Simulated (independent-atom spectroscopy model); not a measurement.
X-ray reflectivity of WS₂ / GaN / Si

Simulated: specular X-ray reflectivity by Parratt recursion with Névot-Croce roughness and Henke factors; no beam divergence or background; θ is the grazing angle of incidence, not 2θ. Photon energy 6930.3 eV; layers from the top.

```
layer  density (g/cm³)  thickness (nm)  roughness of its top (nm)
  WS₂              6.4            17.2                       0.61
  GaN             6.05            20.3                       0.92
   Si             2.33       substrate                       0.52
```

| θ (°) | log₁₀ R |
| --- | --- |
| 0.08 | -0.02 |
| 0.11 | -0.02 |
| 0.14 | -0.03 |
| 0.17 | -0.04 |
| 0.2 | -0.05 |
| 0.23 | -0.06 |
| 0.26 | -0.07 |
| 0.29 | -0.08 |
| 0.32 | -0.11 |
| 0.35 | -0.15 |
| 0.38 | -0.27 |
| 0.41 | -0.84 |
| 0.44 | -0.68 |
| 0.47 | -1.40 |
| 0.5 | -1.19 |
| 0.53 | -1.32 |
| 0.56 | -2.14 |
| 0.59 | -1.67 |
| 0.62 | -1.57 |
| 0.65 | -2.05 |
| 0.68 | -2.42 |
| 0.71 | -1.96 |
| 0.74 | -2.03 |
| 0.77 | -2.68 |
| 0.8 | -2.77 |
| 0.83 | -2.29 |
| 0.86 | -2.36 |
| 0.89 | -2.94 |
| 0.92 | -3.08 |
| 0.95 | -2.60 |
| 0.98 | -2.62 |
| 1.01 | -3.14 |
| 1.04 | -3.65 |
| 1.07 | -2.97 |
| 1.1 | -2.88 |
| 1.13 | -3.25 |
| 1.16 | -3.98 |
| 1.19 | -3.32 |
| 1.22 | -3.10 |
| 1.25 | -3.32 |
| 1.28 | -4.14 |
| 1.31 | -3.85 |
| 1.34 | -3.41 |
| 1.37 | -3.47 |
| 1.4 | -4.05 |
| 1.43 | -4.39 |
| 1.46 | -3.71 |
| 1.49 | -3.61 |
| 1.52 | -3.96 |
| 1.55 | -4.94 |
| 1.58 | -4.18 |
| 1.61 | -3.87 |
| 1.64 | -4.02 |
| 1.67 | -4.77 |
| 1.7 | -4.75 |
| 1.73 | -4.15 |
| 1.76 | -4.12 |
| 1.79 | -4.54 |
| 1.82 | -5.56 |
| 1.85 | -4.58 |

The reflectivity stays below one half from 0.41° on. Away from its ends the grid shows 13 minima deeper than 0.02 in log₁₀ R, and log₁₀ R is -4.6 at 1.85°.
